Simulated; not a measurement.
# Sr₂Al and its competing phases

These are results of an electronic-structure code, DFT PBE, scalar-relativistic, plane waves, PAW, not measurements. All cells share a 420 eV cutoff and Γ-centred k meshes spaced at most about 0.3 Å⁻¹ (about 0.25 or finer for metals, 2π included). No spin polarisation.

Energies over the elements count from the elements' standard structures at the same level, with no fitted energy shifts.

All energies are static (0 K, no zero-point motion).

The competitors are the elements and 4 reference phases of this chemical system (from databases or known types: Sr2Al, Sr5Al9, SrAl2, SrAl4), relaxed at the same level; other known phases may be missing.

The candidate was reached from: Ho2C type (R-3m).

```xyz
3
Lattice="2.0647 1.1920 8.4403 -2.0647 1.1920 8.4403 0.0000 -2.3841 8.4403" Properties=species:S:1:pos:R:3 pbc="T T T"
Sr    0.0000    0.0000   19.2351
Sr    0.0000    0.0000    6.0859
Al    0.0000    0.0000    0.0000
```

Task: Where does it stand against these competitors?

Result: Not stable. Its formation energy is 0.086 eV/atom. The lowest competing mixture at this composition is this:

| phase | space group | source | share of atoms | ΔE_f (eV/atom) |
| --- | --- | --- | --- | --- |
| Sr | - | element | 0.4815 | 0.000 |
| Sr5Al9 | R-3m (No. 166) | Materials Project | 0.5185 | -0.258 |

The mixture lies at -0.134 eV/atom, and the candidate lies 0.22 eV/atom above it. The candidate matches no cell in the subsets of the Crystallography Open Database and the Materials Project at hand. A phase this far over the hull is unlikely to be made. It has the cadmium chloride type.
